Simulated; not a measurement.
A relaxed structure of Os. Level of theory: r2SCAN (plane waves to 500 eV, PAW, scalar-relativistic).

```xyz
2
Lattice="2.7383 0.0000 0.0000 -1.3692 2.3715 0.0000 0.0000 0.0000 4.3159" Properties=species:S:1:pos:R:3 pbc="T T T"
Os     0.0000     1.5810     3.2369
Os     1.3692     0.7905     1.0790
```

Q: Determine the symmetry and give the standard cell with its independent sites.

A: Space group P6₃/mmc (No. 194); a = 2.738 Å, b = 2.738 Å, c = 4.316 Å, α = 90.00°, β = 90.00°, γ = 120.00°

```csv
atom,site,symmetry,x,y,z
Os,2d,-6m2,0.6667,0.3333,0.2500
```

This is the hcp (Mg type).

Q: Give the shortest distances between elements (the closest pairs, up to four, under 3.6 Å).

A: Os–Os 2.68 Å.

- Volume per atom = 14.01 Å³
- Band gap = no gap (metallic)
- Density of states at the Fermi level = about 0.51 states/eV/atom (0.05 eV Fermi–Dirac broadening, 19×19×11 k-mesh)

No spin polarisation in the result.

The run could not lose the symmetry of its start; a randomly shaken copy of 2 atoms returns to this structure.

All atoms sit on sites fixed by symmetry, so only the cell could relax.
